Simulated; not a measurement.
The relaxed structure here is a generated cell of Mo2C: the first start was made by placing the elements on the sites of a structure type, and the end was not matched to a known phase here, so it may be hypothetical.

One stationary structure of Mo$_{2}$C. Space group P6₂22 (No. 180), AFLOW prototype AB2_hP9_180_d_j (C40, as in CrSi2). The numbers are results of PBEsol (plane waves to 420 eV, PAW, scalar-relativistic), not measurements.

```cif
data_C3Mo6
_chemical_formula_sum 'C3 Mo6'
_space_group_name_H-M_alt 'P6222'
_space_group_IT_number 180
_space_group_name_Hall 'P 62 2 (0 0 4)'
_cell_length_a 4.49148
_cell_length_b 4.49148
_cell_length_c 6.21451
_cell_angle_alpha 90.000
_cell_angle_beta 90.000
_cell_angle_gamma 120.000
loop_
_atom_site_label
_atom_site_type_symbol
_atom_site_symmetry_multiplicity
_atom_site_Wyckoff_symbol
_atom_site_fract_x
_atom_site_fract_y
_atom_site_fract_z
_atom_site_occupancy
C1 C 3 c 0.50000 0.00000 0.00000 1
Mo1 Mo 6 i 0.17551 0.35102 0.00000 1
```

```yaml
volume_per_atom: 12.06 Å³
density: 9.36 g/cm³
band_gap: no gap (metallic)
Density of states at the Fermi level: about 0.84 states/eV/atom (0.05 eV Fermi–Dirac broadening, 12×12×8 k-mesh)
shortest_distances: C–Mo 2.43 Å; Mo–Mo 2.48 Å; C–C 3.06 Å
k-mesh: 12×12×8
```

Band energies at high-symmetry points (eV from the Fermi level; labels of this space group; no spin-orbit coupling), from −5 eV up to 1.6 eV:

```json
[
 {"point": "Γ", "energies": "-4.92 -4.92 -4.01 -4.01 -3.90 -3.90 -3.57 -2.31 -2.06 -2.06 -1.96 -1.74 -1.74 -0.93 -0.93 -0.82 -0.36 0.38 0.38 1.08 1.13 1.20 1.20"},
 {"point": "M", "energies": "-4.94 -4.60 -4.55 -4.40 -4.20 -3.92 -3.61 -3.58 -3.19 -2.40 -2.32 -2.12 -1.42 -1.05 -0.49 0.05 0.38 0.40 0.40 0.54 0.81 1.33"},
 {"point": "K", "energies": "-4.54 -4.54 -4.33 -4.05 -3.69 -3.69 -3.48 -3.48 -2.76 -2.76 -2.49 -2.44 -2.44 -2.33 -1.65 -1.17 -1.17 -0.55 -0.55 0.76"},
 {"point": "A", "energies": "-4.45 -4.45 -4.17 -3.38 -3.38 -3.22 -2.45 -2.45 -2.13 -1.40 -1.40 -0.80 -0.66 -0.66 0.35 0.35 0.59 0.59 0.67 1.50 1.50"},
 {"point": "L", "energies": "-4.64 -4.31 -4.30 -4.03 -3.58 -3.56 -3.50 -2.91 -2.55 -1.75 -1.46 -1.43 -1.42 -0.26 0.08 0.19 0.21 0.47 0.74 1.07 1.51 1.54"},
 {"point": "H", "energies": "-4.67 -4.55 -4.55 -4.41 -3.67 -3.67 -3.57 -3.57 -3.36 -2.81 -2.79 -2.79 -2.33 -1.54 -1.54 -1.20 -1.19 -0.64 -0.64 -0.23 -0.23 1.42 1.42"}
]
```

No spin polarisation in the result.

The run could not lose the symmetry of its start: the end is stationary, and may be a saddle point rather than a minimum.
